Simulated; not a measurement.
## Electric field gradients in SiMo3

The cell is an entry of the Crystallography Open Database (COD), ions relaxed with PBE at fixed cell.

```yaml
crystal:
  lattice:
    - [4.89300, 0.00000, 0.00000]
    - [0.00000, 4.89300, 0.00000]
    - [0.00000, 0.00000, 4.89300]
  atoms:
    - { symbol: Si, position: [0.00000, 0.00000, 0.00000] }
    - { symbol: Si, position: [0.50000, 0.50000, 0.50000] }
    - { symbol: Mo, position: [0.25000, 0.00000, 0.50000] }
    - { symbol: Mo, position: [0.50000, 0.75000, 0.00000] }
    - { symbol: Mo, position: [0.75000, 0.00000, 0.50000] }
    - { symbol: Mo, position: [0.50000, 0.25000, 0.00000] }
    - { symbol: Mo, position: [0.00000, 0.50000, 0.75000] }
    - { symbol: Mo, position: [0.00000, 0.50000, 0.25000] }
```

Atoms are numbered from 1 in the order listed; like atoms form one site, named after its first atom.

The numbers come from a DFT calculation (LDA, plane waves and PAW, scalar-relativistic, 420 eV cutoff, Γ-centred 10×10×10 k-points, Fermi–Dirac smearing 0.05 eV).

C_Q = eQV_zz/h, which is 24.18 MHz for Q = 1 b and V_zz = 10²¹ V/m²; η = (V_xx − V_yy)/V_zz. Directions are in the Cartesian axes of the cell vectors above, for the atom listed; none is given where the gradient is under 0.02 or η is above 0.95.

| site | first atom | first shell | V_zz (10²¹ V/m²) | η | direction of V_zz (x, y, z) |
| --- | --- | --- | --- | --- | --- |
| Si | 1 | 12 Mo at 2.74 Å | 0.00 | – | – |
| Mo | 3 | 10 Mo at 2.45–3.00 Å, 4 Si at 2.74 Å | 3.40 | 0.00 | 1.00 0.00 0.00 |

An axis of threefold or higher order runs through Mo, so V_zz lies along it and η is zero. Si sits on a cubic site, where every gradient vanishes.

At this cell the LDA pressure is -9 GPa, so with LDA the cell would shrink if it were relaxed. The run finds no gap above 0.1 eV (a metal, or nearly one), so the gradients can move by 10 % or more with the k-mesh. Without spin–orbit coupling (the program notes it for Mo) the gradients can shift by some per cent, and by up to a factor of two, as the program warns.

The run behind this (8 atoms in its input) needed 14 s of wall time on one thread of Intel Xeon 6975P-C (Granite Rapids), with a peak memory of 0.59 GiB. The command was `dft run input.yaml --threads 1 --pin off --max-ram 3072MiB --backend cpu --events-out ev --progress --plain --runs-dir out`. The host was shared, so the time is rough. The program was a development build.
